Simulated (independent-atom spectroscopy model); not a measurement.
CsMgAsH₁₂O₁₀: photoelectron survey

Material: CsMgAsH₁₂O₁₀, density 2.582 g/cm³ (from a DFT-relaxed cell). Simulated without chemical shifts from Dirac-Slater cross sections, dipole angular factors and TPP-2M paths; analyser transmission is flat. The TPP-2M gap parameter is set to 0, which shortens the paths if the solid is an insulator. At this photon energy non-dipole terms are ignored and TPP-2M is extrapolated. Listed are full shells bound by more than 14 eV, with kinetic energy above 150 eV and area above 1 % of the strongest (a doublet is listed only if both partners pass the cuts on binding and kinetic energy, and then whole if its stronger partner passes 1 %); Auger lines and the 2s levels of N, O and F are left out, and shallow levels are bands in real solids.

Conditions: photon energy 2984.3 eV, 60° between source and analyser.

Peaks as binding energy (eV) (assignment, relative intensity): 22.7 (Cs 5s, 1.5), 41.7 (As 3d, 4.0), 77.5 (Cs 4d5/2, 12.5), 79.8 (Cs 4d3/2, 8.9), 88.6 (Mg 2s, 2.9), 141.2 (As 3p3/2, 12.8), 146.2 (As 3p1/2, 6.8), 161.3 (Cs 4p3/2, 17.6), 172.4 (Cs 4p1/2, 9.3), 204.7 (As 3s, 9.6), 232.3 (Cs 4s, 8.5), 532.0 (O 1s, 100.0), 726.6 (Cs 3d5/2, 66.5), 740.5 (Cs 3d3/2, 46.8), 1003.0 (Cs 3p3/2, 65.9), 1071.0 (Cs 3p1/2, 33.2), 1211.0 (Cs 3s, 24.5), 1303.0 (Mg 1s, 34.0), 1323.6 (As 2p3/2, 71.8), 1359.1 (As 2p1/2, 37.4), 1527.0 (As 2s, 34.1).

No peak is listed for H: its lines are not excited, lie outside the range or fall under the cut.
